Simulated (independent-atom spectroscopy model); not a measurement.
Calculated: angle-resolved photoelectron peak ratio of a uniform film on a substrate, with effective attenuation lengths from TPP-2M inelastic mean free paths (nominal band gaps) corrected for elastic scattering by the single-scattering albedo, Dirac-Hartree-Slater cross sections, magic-angle geometry in the dipole approximation. Angles are from the surface normal. Film Hf (12.75 g/cm³) on SiO₂ (2.2 g/cm³), photon energy 1253.6 eV, peaks Hf 4d5/2 (film) and O 1s (substrate).

Attenuation lengths: 1.58 nm for the film peak in the film, 1.20 nm for the substrate peak in the film and 2.05 nm in the substrate.

Question: The model is R = R∞·[1 − exp(−d/(L_f cos θ))]/exp(−d/(L_s cos θ)), with L_f and L_s the lengths of the film and substrate peaks in the film, and R∞ = 1.967 the ratio of the two bulk signals. How thick is the film?

| emission angle (°) | film/substrate ratio |
| --- | --- |
| 0 | 0.809 |
| 10 | 0.825 |
| 20 | 0.876 |
| 30 | 0.974 |
| 40 | 1.15 |
| 45 | 1.28 |
| 50 | 1.46 |
| 55 | 1.72 |

Answer: d = 0.50 nm. At normal emission 1 − exp(−d/L_f) = 0.272 and exp(−d/L_s) = 0.660, which gives R ≈ 0.809.
